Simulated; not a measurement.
Task: Each is relaxed and computed with an electronic-structure code at the r²SCAN level (PAW). Which is the only one with a gap?
(A) BaB2Rh2, I4/mmm (Rh on 4d, Ba on 2a, B on 4e)
(B) HfC, rock salt
(C) BaTe, rock salt
(D) BAs, rock salt

Result: C, BaTe, rock salt. BaTe: gap 2.00 eV (indirect); HfC: metal; BAs: metal; BaB2Rh2: metal. Constructed cells (a structure type filled with these elements, in neither database checked): BAs, rock salt. Not the usual ambient phase: BAs, rock salt. Standing as an ambient phase not checked: BaB2Rh2, I4/mmm (Rh on 4d, Ba on 2a, B on 4e). All cells were relaxed under the symmetry of their starts (and spin orders); stability against distortions was not tested throughout. Rows with no word on spin ran without spin polarisation. Spin–orbit coupling is left out wherever it is not named.

Potentials: the later of the program's two PAW sets.
